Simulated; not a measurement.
A generated cell, not matched to a known phase here, of FeP: Fm-3m (No. 225), cF8, rock salt type; a = 4.802 Å, b = 4.802 Å, c = 4.802 Å, α = 90.00°, β = 90.00°, γ = 90.00°; P 4a (0.000, 0.000, 0.000); Fe 4b (0.500, 0.500, 0.500). The numbers are results of r2SCAN (plane waves to 500 eV, PAW, scalar-relativistic), not measurements. Element references, the lowest calculated here: Fe (Im-3m, ferromagnetic), P (Cmce).

**Question.** What formation energy of this Fm-3m form of FeP from the elements does r2SCAN give?

**Answer.** 0.09 eV/atom.

No anion corrections, zero temperature, no zero-point energy. The known phase of FeP is orthorhombic (MnP type), not this rock salt form, whose positive formation energy doesn't mean that iron phosphides are unstable. Values are rounded to 0.01 eV/atom. Not shown to be the ambient phase of their composition (a lower form may be missing, and a cell relaxed within its start's symmetry can be a saddle point): FeP (Fm-3m). Spin state reached: ferromagnetic (net 1.46 μB/atom); other spin orders were not run from this start. r2SCAN tends to overstate moments in metals.
